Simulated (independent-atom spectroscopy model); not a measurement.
Simulated: specular X-ray reflectivity by Parratt recursion with Névot-Croce roughness and Henke factors; no beam divergence or background; θ is the grazing angle of incidence, not 2θ. Photon energy 8047.8 eV (λ = 1.5406 Å).

Question: A film of Cr lies on Si (density 2.33 g/cm³, roughness 0.58 nm). What thickness, density and surface roughness give this curve?

(θ (°), log₁₀ R): (0.090, -0.02), (0.130, -0.04), (0.170, -0.05), (0.210, -0.07), (0.250, -0.09), (0.290, -0.12), (0.330, -0.20), (0.370, -0.47), (0.410, -1.04), (0.450, -1.08), (0.490, -1.91), (0.530, -1.64), (0.570, -1.69), (0.610, -2.50), (0.650, -2.39), (0.690, -2.13), (0.730, -2.52), (0.770, -3.60), (0.810, -2.74), (0.850, -2.66), (0.890, -3.22), (0.930, -4.15), (0.970, -3.16), (1.010, -3.15), (1.050, -3.79), (1.090, -4.62), (1.130, -3.60), (1.170, -3.60), (1.210, -4.23), (1.250, -5.08), (1.290, -4.05), (1.330, -4.02), (1.370, -4.57), (1.410, -5.41), (1.450, -4.49), (1.490, -4.42), (1.530, -4.86), (1.570, -5.57), (1.610, -4.92), (1.650, -4.81), (1.690, -5.15), (1.730, -5.71), (1.770, -5.34), (1.810, -5.21), (1.850, -5.45), (1.890, -5.88), (1.930, -5.73), (1.970, -5.60), (2.010, -5.76), (2.050, -6.09)

Answer: The curve was made with thickness 26.1 nm, density 6.77 g/cm³ and roughness 0.93 nm. In a fit the fringe spacing fixes the thickness, the fringe contrast, and the critical angle where the film's is the higher one, the density, and the decay at high angle the roughness. Three successive clear minima on this grid, from 1.57° to 1.89°, give λ/(2Δsin θ) ≈ 28 nm without a refraction correction.
